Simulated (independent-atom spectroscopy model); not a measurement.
## Angle-resolved photoemission from 3.8 nm Pt on Al₂O₃

Calculated: angle-resolved photoelectron peak ratio of a uniform film on a substrate, with effective attenuation lengths from TPP-2M inelastic mean free paths (nominal band gaps) corrected for elastic scattering by the single-scattering albedo, Dirac-Hartree-Slater cross sections, magic-angle geometry in the dipole approximation. Angles are from the surface normal. Film Pt (21.09 g/cm³) on Al₂O₃ (3.95 g/cm³), photon energy 1486.7 eV, peaks Pt 4d5/2 (film) and O 1s (substrate).

Attenuation lengths: 1.01 nm for the film peak in the film, 0.863 nm for the substrate peak in the film and 2.06 nm in the substrate.

The ratio is R = R∞·[1 − exp(−d/(L_f cos θ))]/exp(−d/(L_s cos θ)), with L_f and L_s the first two lengths and R∞ = 1.772 the ratio of the bulk signals, which holds the third.

| emission angle (°) | film/substrate ratio |
| --- | --- |
| 0 | 142 |
| 10 | 152 |
| 20 | 189 |
| 30 | 283 |
